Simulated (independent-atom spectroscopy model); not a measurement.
## X-ray reflectivity of NbN / SrTiO₃

Model calculation of the specular X-ray reflectivity by Parratt recursion with Névot-Croce roughness and Henke factors; no beam divergence or background; θ is the grazing angle of incidence, not 2θ. Photon energy 10000 eV; layers from the top.

```
 layer  density (g/cm³)  thickness (nm)  roughness of its top (nm)
   NbN             8.37            16.8                       0.21
SrTiO₃             5.12       substrate                       0.43
```

(θ (°), log₁₀ R): (0.100, -0.01), (0.150, -0.02), (0.200, -0.03), (0.250, -0.04), (0.300, -0.11), (0.350, -0.62), (0.400, -1.39), (0.450, -1.27), (0.500, -1.87), (0.550, -2.22), (0.600, -1.95), (0.650, -2.20), (0.700, -2.82), (0.750, -2.66), (0.800, -2.52), (0.850, -2.80), (0.900, -3.31), (0.950, -3.09), (1.000, -2.98), (1.050, -3.23), (1.100, -3.67), (1.150, -3.48), (1.200, -3.35), (1.250, -3.57), (1.300, -3.96), (1.350, -3.83), (1.400, -3.69), (1.450, -3.85), (1.500, -4.20), (1.550, -4.15), (1.600, -3.99), (1.650, -4.10), (1.700, -4.40), (1.750, -4.43), (1.800, -4.28), (1.850, -4.34), (1.900, -4.59), (1.950, -4.68), (2.000, -4.55), (2.050, -4.57), (2.100, -4.77), (2.150, -4.90), (2.200, -4.80), (2.250, -4.79), (2.300, -4.95), (2.350, -5.10), (2.400, -5.04), (2.450, -5.01), (2.500, -5.13), (2.550, -5.27)

The reflectivity stays below one half from 0.35° on. Away from its ends the grid shows 11 minima deeper than 0.02 in log₁₀ R, and log₁₀ R is -5.3 at 2.55°.
